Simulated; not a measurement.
## Molecular dynamics of Th2OsSi3

The computed numbers are results of PBE, scalar-relativistic (no spin polarisation) in a plane-wave PAW code at 420 eV, Γ-centred 4×4×4 mesh, 0.05 eV Gaussian smearing. The datasets are the program's generated set soft_2.

The chain of runs began from a structure of the Materials Project database, expanded in volume; all values here are this work's own. Such entries can be computed or ordered models and not known phases.

A 1×1×2 supercell of the relaxed crystal (12 atoms) starts from its ideal positions with Maxwell–Boltzmann velocities for 300 K; NVT with a Langevin thermostat, time step 2.0 fs.

```yaml
crystal:
  lattice:
    - [-2.0422127674, 2.1117208327, 7.2098475262]
    - [2.0422127674, -2.1117208327, 7.2098475262]
    - [4.0844255349, 4.2234416655, -14.4196950523]
  atoms:
    - { symbol: Os, position: [0.1663708508, 0.6663708508, 0.25] }
    - { symbol: Si, position: [0.5832062365, 0.5832062365, 0.0] }
    - { symbol: Si, position: [0.3310728957, 0.8310728957, 0.25] }
    - { symbol: Si, position: [0.4181422531, 0.4181422531, 0.0] }
    - { symbol: Th, position: [0.7482529948, 0.2482529948, 0.25] }
    - { symbol: Th, position: [0.0029527688, 0.0029527688, 0.0] }
    - { symbol: Os, position: [0.1663708508, 0.6663708508, 0.75] }
    - { symbol: Si, position: [0.5832062365, 0.5832062365, 0.5] }
    - { symbol: Si, position: [0.3310728957, 0.8310728957, 0.75] }
    - { symbol: Si, position: [0.4181422531, 0.4181422531, 0.5] }
    - { symbol: Th, position: [0.7482529948, 0.2482529948, 0.75] }
    - { symbol: Th, position: [0.0029527688, 0.0029527688, 0.5] }
basis:
  ecutwfc: 420
  ecutrho_ratio: 4
kpoints:
  mp_grid: { grid: [4, 4, 4] }
hamiltonian:
  xc: pbe
scf:
  occupations: { method: gaussian, width: 0.05 }
output:
  forces: true
  stress: true
  eigenvalues: true
md:
  timestep: 2.0
  n_steps: 30
  ensemble: nvt_langevin
  temperature: 300
  initial_velocities: maxwell_boltzmann
  seed: 931286
```

Launched as:
```sh
dft run input.yaml --threads 8 --pin off --max-ram 12288MiB --backend cpu --events-out ev --progress --plain --runs-dir out
```

Task: How do temperature, potential energy and pressure develop over the first steps?

Result: Kinetic energy flows into the lattice: the temperature goes from 275 K to a minimum of 112 K at 58 fs and stands at 113 K after 60 fs, with the potential energy 23 meV/atom over the start. Starting from the bottom of their wells, the modes swing together and trade kinetic for potential energy, and the thermostat adds or takes energy besides: kinetic plus potential energy has changed by 2 meV/atom at the last step. On so few atoms its random kicks make the temperature jump from step to step. The run is far too short for thermal averages. The temperature counts 3N degrees of freedom, and the pressure holds the kinetic part.

```tsv
t (fs)	T (K)	E_pot − E_pot(0) (meV/atom)	P (GPa)	rms shift (Å)
0.0	275	0.0	0.21	0.000
6.0	242	2.2	0.37	0.022
12.0	243	9.0	0.64	0.044
18.0	188	16.6	0.87	0.061
24.0	146	22.7	1.03	0.073
30.0	138	23.1	0.99	0.077
36.0	174	19.8	0.85	0.075
42.0	244	17.0	0.69	0.074
48.0	203	17.0	0.51	0.075
54.0	141	19.4	0.42	0.079
60.0	113	22.9	0.39	0.083
```

Task: At t = 40.0 fs the atoms stand as follows. Give the forces (eV/Å).
```xyz
12
Lattice="-2.042 2.112 7.210 2.042 -2.112 7.210 4.084 4.223 -14.420" Properties=species:S:1:pos:R:3 pbc="T T T"
Os    2.110    0.031    2.346
Si   -0.005    0.054    8.450
Si    1.944   -0.010    4.712
Si    0.047   -0.103    6.075
Th   -0.009    2.069    3.601
Th    0.001    0.014    0.075
Os    4.073    2.087   -4.822
Si    2.099    2.112    1.219
Si    4.085    2.038   -2.379
Si    2.031    2.112   -1.173
Th    1.994    4.169   -3.613
Th    2.052    2.157   -7.176
```

Result: 
```
atom     Fx     Fy     Fz
 Os1  -0.18  -0.14   0.57
 Si2  -0.04  -0.78  -0.08
 Si3   0.78  -0.11   0.31
 Si4  -0.43   0.49  -0.17
 Th5  -0.13   0.12  -0.07
 Th6   0.11  -0.24  -0.10
 Os7   0.05   0.49   0.53
 Si8  -0.36   0.34  -0.36
 Si9   0.03   0.26  -0.62
Si10  -0.29  -0.02  -0.08
Th11   0.30   0.06   0.08
Th12   0.17  -0.45  -0.01
```

Cost: 3.6 min on 8 threads of Arm Neoverse V2, with other jobs on the host, peak memory 1.6 GiB.

These numbers lack spin–orbit coupling. The k-mesh is coarse, so small energy differences aren't converged.
